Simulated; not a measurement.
## ScAl and its competing phases

Theory: DFT PBE, scalar-relativistic, plane waves, PAW. All cells share a 420 eV cutoff and Γ-centred k meshes spaced at most about 0.3 Å⁻¹ (about 0.25 or finer for metals, 2π included). No spin polarisation.

Formation energies are uncorrected and refer to the elements' standard structures at the same level.

All energies are static (0 K, no zero-point motion).

The competitors are the elements and 5 reference phases of this chemical system (from databases or known types: Sc2Al, Sc3Al, ScAl, ScAl2, ScAl3), relaxed at the same level; other known phases may be missing.

The candidate was reached from: TiSb type (P6_3/mmc).

```xyz
4
Lattice="3.2066 0.0000 0.0000 -1.6033 2.7770 0.0000 0.0000 0.0000 9.2846" Properties=species:S:1:pos:R:3 pbc="T T T"
Sc    0.0000    1.8514    2.3212
Sc    1.6033    0.9257    6.9635
Al    0.0000    0.0000    0.0000
Al    0.0000    0.0000    4.6423
```

Q: Where does it stand against these competitors?

A: Not the lowest form: another structure of the same formula lies lower. Its formation energy is -0.227 eV/atom. The lowest competing phase at this composition is this:

```
phase      space group             source  share of atoms  ΔE_f (eV/atom)
 ScAl  Pm-3m (No. 221)  Materials Project          1.0000          -0.448
```

The candidate lies 0.22 eV/atom above this phase. The candidate matches no cell in the subsets of the Crystallography Open Database and the Materials Project at hand. A phase this far over the hull is unlikely to be made.
